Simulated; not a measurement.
The relaxed structure here is a generated cell of Mg: the first start was made by placing the elements on the sites of a structure type, and the end was not matched to a known phase here, so it may be hypothetical. Known forms of Mg include space group No. 194.

The end point of a relaxation of Mg. Space group Fd-3m (No. 227), diamond type. These are PBE (plane waves to 420 eV, PAW, scalar-relativistic) values and carry that method's errors.

```cif
data_Mg8
_chemical_formula_sum 'Mg8'
_space_group_name_H-M_alt 'Fd-3m :1'
_space_group_IT_number 227
_space_group_name_Hall 'F 4d 2 3 -1d'
_cell_length_a 6.87106
_cell_length_b 6.87106
_cell_length_c 6.87106
_cell_angle_alpha 90.000
_cell_angle_beta 90.000
_cell_angle_gamma 90.000
loop_
_atom_site_label
_atom_site_type_symbol
_atom_site_symmetry_multiplicity
_atom_site_Wyckoff_symbol
_atom_site_fract_x
_atom_site_fract_y
_atom_site_fract_z
_atom_site_occupancy
Mg1 Mg 8 a 0.00000 0.00000 0.00000 1
```
(The calculation used a cell of 2 atoms; values per cell refer to that cell.)

```json
{
  "volume_per_atom": "40.55 Å³",
  "band_gap": "no gap (metallic)",
  "Density of states at the Fermi level": "about 0.89 states/eV/atom (0.05 eV Fermi–Dirac broadening, 12×12×12 k-mesh)",
  "shortest_distances": "Mg–Mg 2.98 Å",
  "k-mesh": "12×12×12"
}
```

No spin polarisation in the result.

The run could not lose the symmetry of its start: the end is stationary, and may be a saddle point rather than a minimum.

All atoms sit on sites fixed by symmetry, so only the cell could relax.
